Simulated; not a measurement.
**Zn₂SnN₂ and its competing phases**

The calculation used an electronic-structure code, DFT PBE, scalar-relativistic, plane waves, PAW. Settings: cutoff 420 eV, Γ-centred meshes spaced at most about 0.3 Å⁻¹, and about 0.25 Å⁻¹ or finer for metals (2π included), Gaussian smearing. No spin polarisation.

Formation energies are uncorrected and refer to the elements' standard structures at the same level (N₂ as a molecule). The references include grey tin.

These are static total energies at zero pressure.

The competitors are the elements and 6 reference phases of this chemical system (from databases or known types: Zn2Sn, Zn3N2, Zn3Sn, Zn3SnN, ZnSn2N2, ZnSnN2), relaxed at the same level; other known phases may be missing.

The candidate was reached from: random cell.

Space group P-6m2 (No. 187). a = 3.262 Å, b = 3.262 Å, c = 7.962 Å, α = 90.00°, β = 90.00°, γ = 120.00°
```
atom  site  symmetry       x       y       z
  Zn    2i       3m. 0.6667  0.3333  0.2923
  Sn    1a      -6m2  0.0000  0.0000  0.0000
   N    2h       3m. 0.3333  0.6667  0.5820
```

Question: Is it stable, and against what?

Answer: Not stable. Its formation energy is 0.339 eV/atom. The lowest competing mixture at this composition is this:

```
 phase  space group   source  share of atoms  ΔE_f (eV/atom)
    Zn            -  element          0.4000         -0.0039
    Sn            -  element          0.2000           0.000
N₂ gas            -  element          0.4000           0.000
```

The lowest database cell of Zn (-0.0039) lies slightly below the reference, hence the non-zero entry.

The mixture lies at -0.002 eV/atom, and the candidate lies 0.34 eV/atom above it. The candidate matches no cell in the subsets of the Crystallography Open Database and the Materials Project at hand. Such a cell could exist only far from equilibrium. It holds N–N pairs (shortest 1.31 Å).
